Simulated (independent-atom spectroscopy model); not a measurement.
## X-ray reflectivity of SrTiO₃ / Si

Model calculation of the specular X-ray reflectivity by Parratt recursion with Névot-Croce roughness and Henke factors; no beam divergence or background; θ is the grazing angle of incidence, not 2θ. Photon energy 8047.8 eV; layers from the top.

```tsv
layer	density (g/cm³)	thickness (nm)	roughness of its top (nm)
SrTiO₃	4.92	15.3	0.92
Si	2.33	substrate	0.93
```

(θ (°), log₁₀ R): (0.100, -0.01), (0.150, -0.02), (0.200, -0.04), (0.250, -0.09), (0.300, -0.23), (0.350, -0.65), (0.400, -1.66), (0.450, -1.95), (0.500, -1.73), (0.550, -1.93), (0.600, -2.45), (0.650, -3.22), (0.700, -2.97), (0.750, -2.79), (0.800, -2.91), (0.850, -3.31), (0.900, -4.00), (0.950, -4.05), (1.000, -3.75), (1.050, -3.75), (1.100, -4.01), (1.150, -4.54), (1.200, -5.11), (1.250, -4.78), (1.300, -4.63), (1.350, -4.75), (1.400, -5.11), (1.450, -5.76), (1.500, -5.95), (1.550, -5.64), (1.600, -5.61), (1.650, -5.82), (1.700, -6.28), (1.750, -6.95), (1.800, -6.83), (1.850, -6.62), (1.900, -6.68), (1.950, -6.98), (2.000, -7.54), (2.050, -8.08)

The reflectivity stays below one half from 0.35° on. Away from its ends the grid shows 6 minima deeper than 0.02 in log₁₀ R, and log₁₀ R is -8.1 at 2.05°.
